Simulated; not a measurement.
With r²SCAN in a plane-wave PAW code, Be$_{5}$Au in the cubic phase (F-43m; Be on 16e, Be on 4c, Au on 4a) relaxes to a = 6.097 Å. Its formation energy from the elements is -0.093 eV/atom, with no fitted shifts.

Electronic character: metallic (no gap).

The workflow started from a Materials Project entry (that database holds measured and hypothetical structures alike); the Crystallography Open Database files this formula in space group No. 216, but the cells were not matched. Its standing as an ambient phase is unchecked. The r²SCAN relaxation kept the symmetry of its start; whether a distortion lowers the energy is not shown. The references are the lowest solids computed at this level, not always the standard phases. Scalar-relativistic: spin–orbit coupling is off unless named, which matters more the heavier the elements.

Potentials: the later of the program's two PAW sets.
